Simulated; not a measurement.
Crystals of one structure type (zinc blende) and one family of elements, relaxed and computed with plane-wave PAW LDA.

```json
[
 {"crystal": "AlN", "V (Å³/atom)": "10.23", "B₀ by P(V) fit (GPa)": "210"},
 {"crystal": "GaN", "V (Å³/atom)": "11.05", "B₀ by P(V) fit (GPa)": "202"},
 {"crystal": "BP", "V (Å³/atom)": "11.32", "B₀ by P(V) fit (GPa)": "176"},
 {"crystal": "AlP", "V (Å³/atom)": "20.06", "B₀ by P(V) fit (GPa)": "?"},
 {"crystal": "GaAs", "V (Å³/atom)": "21.98", "B₀ by P(V) fit (GPa)": "74.0"},
 {"crystal": "AlAs", "V (Å³/atom)": "22.29", "B₀ by P(V) fit (GPa)": "75.4"},
 {"crystal": "InP", "V (Å³/atom)": "24.72", "B₀ by P(V) fit (GPa)": "71.2"}
]
```

Q: Fit a straight line to ln B₀ against ln V and predict the withheld value.

A: Least squares on the 6 shown rows: ln B₀ = -1.30 × ln V + (8.374), with a scatter of 4.7 %. For AlP this gives 87.9. The run itself gave 89.9, a miss of 2.2 % of that.

All cells were relaxed under the symmetry of their starts (and spin orders); stability against distortions was not tested throughout. Scalar-relativistic: spin–orbit coupling is off unless named, which matters more the heavier the elements.

Potentials: the earlier of the program's two PAW sets. The files were generated under PBE; for other functionals the program regenerates the frozen cores, and for LDA and PBEsol the local potential too.
